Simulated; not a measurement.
A starting guess for AlAg:

```
CELL_PARAMETERS angstrom
      1.58337    -4.81454     0.00000
      1.58337     4.81454     0.00000
      0.00000     0.00000     3.97392
ATOMIC_POSITIONS crystal
  Ag 0.63900 0.36100 0.25000
  Al 0.91800 0.08200 0.25000
  Ag 0.36100 0.63900 0.75000
  Al 0.08200 0.91800 0.75000
```

Q: What pressure and largest force component does DFT-PBE with PAW potentials find here?

A: 22.5 GPa and 1.11 eV/Å.

Q: Cell and atoms are relaxed under the start's symmetry. What changes?

A: The volume grows by 14.5 % and the energy changes by -264 meV/atom; space group Cmcm. Structure at the end of this first relaxation, on a coarse k-mesh:
```
CELL_PARAMETERS angstrom
      1.43025    -5.33952     0.00000
      1.43025     5.33952     0.00000
      0.00000     0.00000     4.54124
ATOMIC_POSITIONS crystal
  Ag 0.66268 0.33732 0.25000
  Al 0.92350 0.07650 0.25000
  Ag 0.33732 0.66268 0.75000
  Al 0.07650 0.92350 0.75000
```

The start of the workflow was typed in or built on a structure type; neither database checked (COD, Materials Project) lists it. Its standing as an ambient phase is unchecked. The PBE relaxation kept the symmetry of its start; whether a distortion lowers the energy is not shown. The run is not spin-polarised.

Potentials: the later of the program's two PAW sets.
